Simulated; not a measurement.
Values for one crystal, relaxed and computed with an electronic-structure code at the PBEsol level (PAW); other levels are named.

```yaml
volume_per_atom: 30.18 Å³
electronic_character: metallic (no gap)
highest_zone_centre_frequency: 5.32 THz
zone_centre_stability: no imaginary mode at Γ
Density of states at the Fermi level: 0.18 states/eV per atom (mean over ±0.08 eV)
```

Q: Pick the material that matches.
A) Sn, R-3 (Sn on 18f, Sn on 6c)
B) La, diamond
C) Nb, bcc (W type)
D) Ta, fcc (Cu type)

A: A, Sn, R-3 (Sn on 18f, Sn on 6c)

The start of the workflow was typed in or built on a structure type; neither database checked (COD, Materials Project) lists it. It is not the phase usual at ambient conditions (space group No. 141). The cell was relaxed with PBEsol under the symmetry of its start. The volume moved by -18 % from the start of the relaxation. As this level gives no gap, phonon frequencies hold no LO–TO term and depend on the k-mesh and smearing (Fermi–Dirac, 0.1 eV here). Scalar-relativistic: spin–orbit coupling is off unless named, which matters more the heavier the elements.

Potentials: the earlier of the program's two PAW sets. The files were generated under PBE; for other functionals the program regenerates the frozen cores, and for LDA and PBEsol the local potential too.
